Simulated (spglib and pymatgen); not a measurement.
Space group P4₂/mnm (No. 136); a = 4.0841 Å, b = 4.0841 Å, c = 5.3459 Å, α = 90.00°, β = 90.00°, γ = 90.00°

| atom | site | symmetry | x | y | z |
|---|---|---|---|---|---|
| N | 4f | m.2m | 0.0957 | 0.0957 | 0.0000 |

**Question.** Do the factor-group analysis of the Γ-point phonons.

**Answer.** Point group 4/mmm, 4 atoms in the primitive cell, 12 modes. Γ = A1g + A2g + B1g + B2g + Eg + A2u + B1u + 2Eu. Acoustic: A2u + Eu. IR active: Eu. Raman active: A1g + B1g + B2g + Eg. Silent: A2g + B1u. (Labels as in phonopy's character tables, standard setting.)

The structure is the DFT-relaxed one (GGA, GGA+U or r2SCAN) of Materials Project entry mp-570747. Analysis: spglib and pymatgen, 0.01 Å.
